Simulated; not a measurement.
Starting cell, HgS (cinnabar type, space group P3_221):

```xyz
6
Lattice="4.4649 0.0000 0.0000 -2.2325 3.8667 0.0000 0.0000 0.0000 9.7582" Properties=species:S:1:pos:R:3 pbc="T T T"
Hg     3.4345     0.0000     6.5055
Hg     2.7477     2.9743     3.2527
Hg     0.5152     0.8924     0.0000
S      1.9953     0.0000     1.6264
S      3.4673     1.7280     8.1319
S      1.2348     2.1388     4.8791
```

The atoms are displaced by Q × the pattern below (from a DFPT mode at Γ, largest move 1; Q in Å), at fixed cell.

```csv
atom,x,y,z
Hg1,0.000,0.997,-0.077
Hg2,-0.863,-0.499,-0.077
Hg3,0.863,-0.499,-0.077
S4,0.000,-0.833,0.482
S5,0.721,0.416,0.482
S6,-0.721,0.416,0.482
```

Calculation: PBE (plane waves to 420 eV, PAW, scalar-relativistic). k mesh 9×9×4 (Γ-centred), Fermi-Dirac smearing 0.05 eV. E stands for the smeared free energy. HgS was relaxed with its symmetry unable to fall. Spin-orbit coupling is left out, though Hg is heavy. The relaxed volume of HgS is well above the measured one; the method has no dispersion term. The zero of ΔE is the undisplaced structure.

```tsv
Q (Å)	−dE/dQ from forces (eV/Å)	ΔE (meV/cell)
-0.280	0.875	(withheld)
-0.233	0.715	81.4
-0.187	0.562	(withheld)
-0.140	0.416	(withheld)
-0.093	0.274	12.7
-0.047	0.136	(withheld)
0.000	0.000	0.0
0.047	-0.136	(withheld)
0.093	-0.274	12.7
0.140	-0.416	(withheld)
0.187	-0.562	(withheld)
0.233	-0.715	81.4
0.280	-0.875	(withheld)
```

Some entries are withheld; supply them.


- -0.280, ΔE (meV/cell): 118.5
- -0.187, ΔE (meV/cell): 51.6
- -0.140, ΔE (meV/cell): 28.8
- -0.047, ΔE (meV/cell): 3.2
- 0.047, ΔE (meV/cell): 3.2
- 0.140, ΔE (meV/cell): 28.8
- 0.187, ΔE (meV/cell): 51.6
- 0.280, ΔE (meV/cell): 118.5

(For displaced atoms, the force is minus the slope of the energy, and its curvature is a force constant, which sets phonon frequencies.)
